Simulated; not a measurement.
CoPtW:
```
CoPtW
1.0
    2.71504     0.00000     0.00000
   -1.35752     2.35129     0.00000
    0.00000     0.00000     6.47081
Co Pt W
1 1 1
Direct
  0.00000   0.00000   0.99329
  0.33333   0.66667   0.32555
  0.66667   0.33333   0.68117
```
Starting moments (μB, in the order of the atoms Co Pt W): 0.8 0.0 -0.1.

This is the PBEsol-relaxed structure.

Task: All from the unnamed program at the PBEsol level (PAW), unless another level is named. Give the density of states at the Fermi level.

Result: 0.92 states/eV per atom (mean over ±0.08 eV).

Task: Give the formation energy from the elements (no fitted shifts).

Result: 65 meV/atom.

Space group P3m1. The start of the workflow was typed in or built on a structure type; neither database checked (COD, Materials Project) lists it. Whether it is the stable phase at ambient conditions was not checked. Symmetry was held in the PBEsol relaxation; its stability against distortions is not shown here. Spin order of the final state: ferromagnetic, the only order run, not a proven ground state. The references are the lowest solids computed at this level, not always the standard phases. Spin–orbit coupling is left out wherever it is not named.

Potentials: the earlier of the program's two PAW sets. The files were generated under PBE; for other functionals the program regenerates the frozen cores, and for LDA and PBEsol the local potential too.
